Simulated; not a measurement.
Input:

HgS:
Space group P3₂21 (No. 154); a = 4.037 Å, b = 4.037 Å, c = 9.281 Å, α = 90.00°, β = 90.00°, γ = 120.00°

```json
[
 {"atom": "Hg", "site": "3a", "symmetry": ".2.", "x": "0.3114", "y": "0.3114", "z": "0.0000"},
 {"atom": "S", "site": "3b", "symmetry": ".2.", "x": "0.4827", "y": "0.4827", "z": "0.5000"}
]
```

This is the LDA-relaxed structure.

Q: All from the unnamed program at the LDA level (PAW), unless another level is named. Predict the electronic dielectric constant ε∞ (DFPT).

A: 10.1 (xx = yy), 12.1 (zz).

Q: What about the Bader charges?

A: Hg +0.46, S -0.46 e.

Q: Next, the Born charges (a third of the trace)?

A: Hg +2.25, S -2.25 e.

Space group P3_221. The cell was relaxed with LDA under the symmetry of its start. A crystal of weakly bound chains computed without a dispersion correction: the cell and the soft elastic constants depend strongly on that. Scalar-relativistic: spin–orbit coupling is off unless named, which matters more the heavier the elements.

Potentials: the later of the program's two PAW sets.
